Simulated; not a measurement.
GdO (zinc blende, F-43m), plane-wave PAW r²SCAN, all energies at zero smearing, with the estimated change up to a 700 eV cutoff added, with one set of potentials and settings (totals compare only within such a set). Cell of 2 atoms (1 Gd, 1 O): -9918.010 eV.

```csv
element,reference phase,E (eV/atom)
Gd,"P6_3/mmc, 2 atoms in the cell, spin-polarised",-9346.2400
O,"C2/m, 4 atoms in the cell, spin-polarised",-566.0281
```

Formation energy per atom, worked out: (-9918.010 − 1×(-9346.2400) − 1×(-566.0281))/2 = -2.871 eV/atom (-277 kJ per mol of atoms), at 0 K, without zero-point energy or fitted corrections.

The workflow started from an entry of the Crystallography Open Database (COD). Its standing as an ambient phase is unchecked. The cell was relaxed with r²SCAN under the symmetry of its start; whether a distortion lowers the energy is not shown. The final state is ferromagnetic, the only order run, not a proven ground state. The cell computed holds one magnetic atom, so no antiferromagnetic order was within reach. Caveat: open 4f shells can settle in a state that is not the lowest. Other orbital occupations within this spin state were not tried. No Hubbard U is applied. The references are the lowest solids computed at this level, not always the standard phases (solids in place of the gases). Scalar-relativistic: spin–orbit coupling is off unless named, which matters more the heavier the elements.

Potentials: the later of the program's two PAW sets.
